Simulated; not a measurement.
This run works on a generated trial structure, not on a known crystal.

Input and command of a plane-wave DFT calculation:

```yaml
crystal:
  lattice:
    - [1.9391558658, 1.1195721611, 4.6525787475]
    - [-1.9391558658, 1.1195721611, 4.6525787475]
    - [0.0, -2.2391443223, 4.6525787475]
  atoms:
    - { symbol: As, position: [0.0815372369, 0.0815372369, 0.0815372369] }
    - { symbol: Pd, position: [0.6672481524, 0.6672481524, 0.6672481524] }
    - { symbol: S, position: [0.2464506883, 0.2464506883, 0.2464506883] }
basis:
  ecutwfc: 420
kpoints:
  mp_grid: { grid: [12, 12, 12] }
hamiltonian:
  xc: pbe
scf:
  occupations: { method: gaussian, width: 0.1 }
output:
  forces: true
  stress: true
  eigenvalues: true
relax:
  adjacent_minimum: "off"
  f_tol: 0.01
  max_steps: 80
  cell: { stress_tol: 0.05 }
```

```bash
dft run input.yaml --threads 1 --pin off --max-ram 2560MiB --backend cpu --events-out ev --progress --plain --runs-dir out
```

Processor: Intel(R) Xeon(R) Platinum 8488C (Sapphire Rapids), 1 thread, on a host shared with other jobs.

**Question.** How long does it run, and how much memory does it take?

**Answer.** About 2.3 min, peak memory 0.64 GiB. It solves 24 bands at 189 k points (after reduction by symmetry) with about 1197 plane waves (on the last cell), in 22 SCF iterations over 5 ionic steps.
